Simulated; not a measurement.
**NaPt₂BrO₂: competing structures**

Level of theory: DFT PBE, scalar-relativistic, plane waves, PAW. All cells share a 420 eV cutoff and Γ-centred k meshes spaced at most about 0.3 Å⁻¹ (about 0.25 or finer for metals, 2π included). No spin polarisation.

Energies over the elements count from the elements' standard structures at the same level (O₂ as a molecule), with no fitted energy shifts. The references include crystalline Br.

These are static total energies at zero pressure. Larger cells and other orderings weren't all tried, so the list isn't exhaustive. For metals, differences of a few meV/atom aren't resolved. No dispersion correction is applied, so the spacing and binding between layers, chains or molecules are poorly described (I4/mmm at 22.0 Å³/atom), and this can change margins and order among such cells. Spin–orbit coupling, which can matter for Pt, is left out. The reference form of Br is held partly by dispersion forces, which this level lacks.

Invented guesses were relaxed alike, and ends that match in structure were merged. ΔE counts from the first row. Coordination counts Br or O atoms around Na and Pt (for each partner element, those within 1.25 times its shortest distance or 1.15 times the sum of covalent radii, where it is the nearest in units of that sum or under 1.3).

```
#            reached from  type and space group  atoms  Å³/atom  coordination  ΔE (meV/atom)  gap on mesh (eV)
1  LuNi2B2C type (I4/mmm)      I4/mmm (No. 139)      6     22.0    Na 4, Pt 4              0              0.00
2  CeB2Ir2C type (I4/mmm)      I4/mmm (No. 139)      6     18.0    Na 6, Pt 4             77              0.00
3   CeB2Ru2Rh type (Cmmm)         Cmmm (No. 65)      6     16.7    Na 6, Pt 6             79              0.00
4  SrEuP2Pt2 type (P-3m1)       P-3m1 (No. 164)      6     14.9    Na 6, Pt 6            143              0.00
```

The lowest: Space group I4/mmm (No. 139), tetragonal, a = 4.070 Å, c = 15.961 Å. Around Na lie 4 Br at 2.88 Å; around Pt lie 4 O at 2.09 Å; around Br lie 4 Na at 2.88 Å; O has 4 Pt at 2.09 Å. Its energy over the elements is −0.26 eV/atom. Whether it is stable depends on the other phases of the system, which aren't compared here. An observed structure of this formula, if there is one, may be missing.

```
Na Pt Br O
1.0
    -2.03519    2.03519    7.98066
     2.03519   -2.03519    7.98066
     2.03519    2.03519   -7.98066
Na Pt Br O
1 2 1 2
Direct
  0.00000 0.00000 0.00000
  0.27975 0.27975 0.00000
  0.72025 0.72025 0.00000
  0.50000 0.50000 0.00000
  0.75000 0.25000 0.50000
  0.25000 0.75000 0.50000
```

The second: Space group I4/mmm (No. 139), tetragonal, a = 4.178 Å, c = 12.338 Å. Na has 2 O at 2.66 Å and 4 Br at 2.95 Å; Pt is surrounded by 4 O at 2.13 Å; Br is surrounded by 4 Na at 2.95 Å; around O lie 4 Pt at 2.13 Å and 1 Na at 2.66 Å. Counting Br or O atoms around Na and Pt, the first has Na 4, Pt 4 and the second has Na 6, Pt 4. Cells relaxed within their symmetry can be saddle points. Some candidate types were left out of the draw beforehand, so a known form may be missing.
